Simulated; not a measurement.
Input:

Input:
```yaml
crystal:
  lattice:
    - [-1.5802364521, 1.5802364521, 1.5802364521]
    - [1.5802364521, -1.5802364521, 1.5802364521]
    - [1.5802364521, 1.5802364521, -1.5802364521]
  atoms:
    - { symbol: Mo, position: [0.0, 0.0, 0.0] }
kpoints:
  mp_grid: { grid: [18, 18, 18] }
  band_path:
    path:
      - [[0.0, 0.0, 0.0], [0.5, -0.5, 0.5], [0.0, 0.0, 0.5], [0.0, 0.0, 0.0], [0.25, 0.25, 0.25], [0.5, -0.5, 0.5]]  # Γ-H-N-Γ-P-H
      - [[0.25, 0.25, 0.25], [0.0, 0.0, 0.5]]  # P-N
    npoints: 18
basis: { xc_grid: 2 }
hamiltonian:
  xc: pbe
  pseudopotentials: { paw: { folder: ./paw }, kind: paw }
scf:
  n_extra_bands: 8
  convergence: { dr2_threshold: 0.0000000001 }
  occupations: { method: gaussian, width: 0.1 }
checkpoint: { write: metal.run }
output:
  forces: true
  stress: true
  eigenvalues: true
  cutoff_correction: 700 eV
  dos:
    e_range: [-15.0, 12.0]
    de: 0.05
    nscf_kmesh: { grid: [28, 28, 28] }
    projected: { site_lists: { cell: [Mo] } }
```

Output (shortened):

```
Pseudopotential: Mo, paw, valence charge 14
Functional definition: PBE
Crystal: 1 atoms, lattice volume = 15.784 Å³
Basis set: ecut = 420 eV, 321 PW (Γ), exchange–correlation on 40×40×40 points (8 copies of the dense FFT grid, shifted against one another)
Bands: 15, of which v1, the nominal top of the filled ones, is band 7 counted from 1 (6 counted from 0)
Symmetry: 48 space group operations
Space group: Im-3m (ITA 229), of the structure as read, at distance tolerance 2.5e-5 Å
k-points: 195 of 5832
SCF iter   1: F=—  HF=-4956.686305 eV  |F-HF|=—  |Δ(HF+E_count)|=         —  Δρ=1.06e-1  dr2=1.79e0  ethr=3.10e-3  ⟨swp⟩=5.2  Hψ=15382  notcnv=0  defer=7
preconditioner: auto → none
SCF iter   2: F=—  HF=-4956.061875 eV  |F-HF|=—  |Δ(HF+E_count)|=   6.24e-1  Δρ=3.18e-2  dr2=5.49e-2  ethr=3.10e-3  ⟨swp⟩=2.2  Hψ=6811  notcnv=0  defer=392
SCF iter   3: F=—  HF=-4956.056637 eV  |F-HF|=—  |Δ(HF+E_count)|=   5.24e-3  Δρ=1.36e-2  dr2=9.73e-3  ethr=3.92e-4  ⟨swp⟩=1.0  Hψ=2668  notcnv=0  defer=392
SCF iter   4: F=—  HF=-4956.056024 eV  |F-HF|=—  |Δ(HF+E_count)|=   6.13e-4  Δρ=4.80e-4  dr2=9.17e-6  ethr=6.95e-5  ⟨swp⟩=1.0  Hψ=2533  notcnv=0  defer=392
SCF iter   5: F=—  HF=-4956.056064 eV  |F-HF|=—  |Δ(HF+E_count)|=   4.02e-5  Δρ=1.19e-4  dr2=4.68e-7  ethr=6.55e-8  ⟨swp⟩=2.0  Hψ=3901  notcnv=0  defer=392
SCF iter   6: F=—  HF=-4956.056064 eV  |F-HF|=—  |Δ(HF+E_count)|=   5.32e-7  Δρ=3.66e-5  dr2=5.99e-8  ethr=3.34e-9  ⟨swp⟩=2.3  Hψ=3598  notcnv=0  defer=392
SCF iter   7: F=—  HF=-4956.056064 eV  |F-HF|=—  |Δ(HF+E_count)|=   2.51e-8  Δρ=4.37e-6  dr2=9.25e-10  ethr=4.28e-10  ⟨swp⟩=2.8  Hψ=3853  notcnv=0  defer=392
SCF iter   8: F=-4956.056064 eV  HF=-4956.056064 eV  |F-HF|=2.73e-12  |Δ(HF+E_count)|=  3.95e-10  Δρ=1.95e-7  dr2=2.09e-12  ethr=1.00e-12  ⟨swp⟩=8.9  Hψ=12269  notcnv=0
SCF 1 converged in 8 iterations: F = -4956.056064 eV  dr2 = 2.09e-12
NSCF: frozen V_eff on 110 k-points
NSCF: frozen V_eff on 624 k-points
SCF converged after 8 iterations
Free energy (F): -4956.056064 eV
Harris-Foulkes:  -4956.056064 eV  (|F-HF|=2.73e-12)
Internal energy: -4956.053383 eV  (E = F + TS)
E sigma→0 (E₀):  -4956.054723 eV
Entropy (-TS):   -0.002681 eV (-2.681 meV/atom)
Estimated correction to a cutoff of 700 eV: -0.000960 eV
Fermi energy:    20.858460 eV
--- Per-component energies (eV) ---
  E_band       = -58.419757
  E_kinetic    = 421.900463
  E_local      = -777.123500  (includes V_loc(G=0)·N_el)
  E_nonlocal   = 147.990758
  E_hartree    = 264.104565
  E_xc         = -176.250458
  E_vxc        = -219.737967  (∫ρ·V_xc dr)
  E_paw        = -3211.741282  (= ΣΔE_a)
  E_vpaw       = -159.658675  (= ΣTr[D̂ρ^β])
  E_aug_tail   = 0.000049  (compensation charges beyond the density's cutoff)
  E_ewald      = -1624.933977
  E_smearing   = -0.002681  (= −TS)
  E_closure    = 0.000000  (closes the sum)
  Σ components = -4956.056064   (vs F -4956.056064, Δ=0.00e0)
  [band-id]    e_kinetic+e_local+e_nonlocal+2·e_hartree+e_vxc+e_vpaw+e_augmentation_tail = -58.419742   (vs E_band -58.419757, Δ=1.50e-5)
--- Forces (eV/Å), atoms counted from 1 ---
  atom   1  Mo     0.00000000     0.00000000     0.00000000
  max |Σ_I F_I| component: 0.0 eV/Å
--- Stress (GPa, compression-positive) ---
       -0.001041       0.000000       0.000000
        0.000000      -0.001041       0.000000
        0.000000       0.000000      -0.001041
  P = ⅓ Tr σ = -0.0010 GPa (-0.010 kbar)
--- Band table (eV; the first three rows and the last of 195) ---
  k-point 0: bands = ["-40.4431", "-13.7212", "-13.7212", "-13.7212", "13.6448", "19.4948", "19.4948", "19.4948", "22.4822", "22.4822", "35.5245", "35.5245", "35.5245", "46.9637", "46.9637"]
  k-point 1: bands = ["-40.4356", "-13.7650", "-13.7347", "-13.7215", "13.7803", "19.4186", "19.4829", "19.6215", "22.3689", "22.4843", "35.6250", "35.7488", "35.7873", "45.7871", "46.5642"]
  k-point 2: bands = ["-40.4139", "-13.8901", "-13.7735", "-13.7224", "14.1674", "19.2068", "19.4299", "19.9964", "22.1185", "22.4956", "35.8651", "36.4025", "36.4406", "44.0968", "45.6053"]
  k-point 194: bands = ["-40.0099", "-14.6580", "-14.6580", "-14.6580", "15.4799", "15.4799", "24.7613", "24.7613", "24.7613", "29.8240", "29.8240", "29.8240", "40.3061", "41.3216", "41.3216"]
```

Cost: roughly 18 core-seconds on shared cores.

Symmetry was held in the PBE relaxation. The run is not spin-polarised. Spin–orbit coupling is left out wherever it is not named.

Potentials: the earlier of the program's two PAW sets.

The program is a plane-wave DFT code.
